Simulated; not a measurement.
The relaxed structure here is a generated cell of Ru: the first start was made by placing the elements on the sites of a structure type, and the end was not matched to a known phase here, so it may be hypothetical. Known forms of Ru include space group No. 194.

One stationary structure of Ru. All values below come from PBE (plane waves to 420 eV, PAW, scalar-relativistic).

```
CELL_PARAMETERS angstrom
      1.37187    -4.63504     0.00000
      1.37187     4.63504     0.00000
      0.00000     0.00000     4.65941
ATOMIC_POSITIONS crystal
  Ru 0.87345 0.12655 0.01983
  Ru 0.12655 0.87345 0.98017
  Ru 0.37345 0.62655 0.48017
  Ru 0.62655 0.37345 0.51983
```

Q: Find the space group and the Wyckoff positions (tolerance 0.01 Å).

A: Space group Cmce (No. 64); a = 2.7437 Å, b = 9.2701 Å, c = 4.6594 Å, α = β = γ = 90.00°

| atom | site | symmetry | x | y | z |
|---|---|---|---|---|---|
| Ru | 8f | m.. | 0.0000 | 0.1266 | 0.0198 |

Q: Give the shortest distances between elements (the closest pairs, up to four, under 3.6 Å).

A: Ru–Ru 2.35 Å.

```yaml
volume_per_atom: 14.81 Å³
band_gap: no gap (metallic)
Density of states at the Fermi level: about 1.1 states/eV/atom (0.05 eV Fermi–Dirac broadening, 18×18×10 k-mesh)
```

No spin polarisation in the result.

The run could not lose the symmetry of its start: the end is stationary, and may be a saddle point rather than a minimum.
